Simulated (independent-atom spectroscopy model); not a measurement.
# X-ray reflectivity of HfO₂ / V / Si

Model calculation of the specular X-ray reflectivity by Parratt recursion with Névot-Croce roughness and Henke factors; no beam divergence or background; θ is the grazing angle of incidence, not 2θ. Photon energy 17479.3 eV; layers from the top.

| layer | density (g/cm³) | thickness (nm) | roughness of its top (nm) |
| --- | --- | --- | --- |
| HfO₂ | 9.53 | 39.5 | 0.65 |
| V | 5.3 | 7.91 | 0.32 |
| Si | 2.33 | substrate | 0.28 |

(θ (°), log₁₀ R): (0.060, -0.02), (0.070, -0.03), (0.080, -0.03), (0.090, -0.04), (0.100, -0.04), (0.110, -0.05), (0.120, -0.05), (0.130, -0.06), (0.140, -0.07), (0.150, -0.09), (0.160, -0.11), (0.170, -0.14), (0.180, -0.20), (0.190, -0.39), (0.200, -0.64), (0.210, -0.87), (0.220, -1.11), (0.230, -1.06), (0.240, -1.38), (0.250, -1.60), (0.260, -1.34), (0.270, -1.56), (0.280, -2.17), (0.290, -1.73), (0.300, -1.64), (0.310, -2.08), (0.320, -2.48), (0.330, -1.98), (0.340, -1.98), (0.350, -2.41), (0.360, -2.67), (0.370, -2.36), (0.380, -2.36), (0.390, -2.58), (0.400, -2.74), (0.410, -2.80), (0.420, -2.82), (0.430, -2.72), (0.440, -2.71), (0.450, -3.01), (0.460, -3.48), (0.470, -2.96), (0.480, -2.74), (0.490, -2.96), (0.500, -3.95), (0.510, -3.39), (0.520, -2.90), (0.530, -2.96), (0.540, -3.58), (0.550, -4.23), (0.560, -3.25), (0.570, -3.13), (0.580, -3.46), (0.590, -4.54), (0.600, -3.84), (0.610, -3.50), (0.620, -3.62), (0.630, -4.01), (0.640, -4.18), (0.650, -4.09)

The reflectivity stays below one half from 0.19° on. Away from its ends the grid shows 11 minima deeper than 0.02 in log₁₀ R, and log₁₀ R is -4.1 at 0.65°.
